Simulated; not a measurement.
A: Te (trigonal-Te type, space group P3_121), a = 4.518 Å, b = 4.518 Å, c = 5.956 Å, α = 90.00°, β = 90.00°, γ = 120.00°
B: NbAs (NbAs type, space group I4_1md), a = b = 3.4736 Å, c = 11.7487 Å, α = β = γ = 90.00°
C: Al2Cu (Al2Cu type, space group I4/mcm), a = 6.0595 Å, b = 6.0595 Å, c = 4.8745 Å, α = 90.00°, β = 90.00°, γ = 90.00°

Scan: energy against volume (even scaling of the relaxed cell, symmetry kept). One method and one kind of scan serve all of them; meshes and ranges differ. Al2Cu is run without spin polarisation. All were relaxed with their symmetry unable to fall. At this level the bands of NbAs touch or barely overlap. NbAs is run without spin polarisation. Relaxed NbAs has the space group of a phase filed in the COD or a table of measured cells, and wasn't matched to it further. Spin-orbit coupling is left out.

Question: Rank these by bulk modulus at fixed cell shape (fitted) (lowest first), as PBE (plane waves to 420 eV, PAW, scalar-relativistic) gives it.

Answer: A (23.3 GPa), C (100 GPa), B (163 GPa)

(Under strain, the slope of the energy per volume gives the stress and its curvature an elastic modulus.)
